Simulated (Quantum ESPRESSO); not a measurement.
pw.x input (Quantum ESPRESSO 7.5; LDA, PseudoDojo standard norm-conserving files, scalar-relativistic):

```
&CONTROL
  calculation = 'scf'
  pseudo_dir = './pseudo'
  outdir = './out'
  tprnfor = .true.
  tstress = .true.
/
&SYSTEM
  ibrav = 0
  nat = 10
  ntyp = 3
  ecutwfc = 88.0
  ecutrho = 352.0
  occupations = 'smearing'
  smearing = 'fd'
  degauss = 0.002
  nbnd = 38
/
&ELECTRONS
  conv_thr = 1e-09
/
ATOMIC_SPECIES
N 14.0070 N.upf
O 15.9990 O.upf
Na 22.9898 Na.upf
CELL_PARAMETERS angstrom
  2.524330040000   1.457422628000   5.436517000000
 -2.524330040000   1.457422628000   5.436517000000
  0.000000000000  -2.914845256000   5.436517000000
ATOMIC_POSITIONS crystal
N   0.250000000000   0.250000000000   0.250000000000
N   0.750000000000   0.750000000000   0.750000000000
O   0.250000000000   0.000703000000   0.499297000000
O   0.750000000000   0.999297000000   0.500703000000
O   0.499297000000   0.250000000000   0.000703000000
O   0.500703000000   0.750000000000   0.999297000000
O   0.000703000000   0.499297000000   0.250000000000
O   0.999297000000   0.500703000000   0.750000000000
Na   0.000000000000   0.000000000000   0.000000000000
Na   0.500000000000   0.500000000000   0.500000000000
K_POINTS automatic
6 6 6 0 0 0
```

End of the output:

```

[...]
     the Fermi energy is     3.6834 ev
!    total energy              =    -421.72980076 Ry
     estimated scf accuracy    <          1.3E-12 Ry
     smearing contrib. (-TS)   =       0.00000000 Ry
     internal energy E=F+TS    =    -421.72980076 Ry
     The total energy is F=E-TS. E is the sum of the following terms:
     one-electron contribution =    -244.59525731 Ry
     hartree contribution      =     147.10535792 Ry
     xc contribution           =     -87.80627628 Ry
     ewald contribution        =    -236.43362508 Ry
     convergence has been achieved in  11 iterations
     Forces acting on atoms (cartesian axes, Ry/au):
     atom    1 type  1   force =    -0.00000000   -0.00000000   -0.00000000
     atom    2 type  1   force =     0.00000000    0.00000000    0.00000000
     atom    3 type  2   force =    -0.01201186    0.02080515    0.00000000
     atom    4 type  2   force =     0.01201186   -0.02080515    0.00000000
     atom    5 type  2   force =    -0.01201186   -0.02080515    0.00000000
     atom    6 type  2   force =     0.01201186    0.02080515    0.00000000
     atom    7 type  2   force =     0.02402372    0.00000000    0.00000000
     atom    8 type  2   force =    -0.02402372    0.00000000    0.00000000
     atom    9 type  3   force =     0.00000000   -0.00000000    0.00000000
     atom   10 type  3   force =     0.00000000   -0.00000000    0.00000000
     Total force =     0.058846     Total SCF correction =     0.000004
     Computing stress (Cartesian axis) and pressure
          total   stress  (Ry/bohr**3)                   (kbar)     P=      -38.31
  -0.00032216   0.00000000   0.00000000          -47.39        0.00        0.00
   0.00000000  -0.00032216   0.00000000            0.00      -47.39        0.00
   0.00000000  -0.00000000  -0.00013687            0.00       -0.00      -20.13
```
In a gapped system the printed Fermi energy is only some level inside the gap.

Geometry of the Materials Project entry, not relaxed at this level.
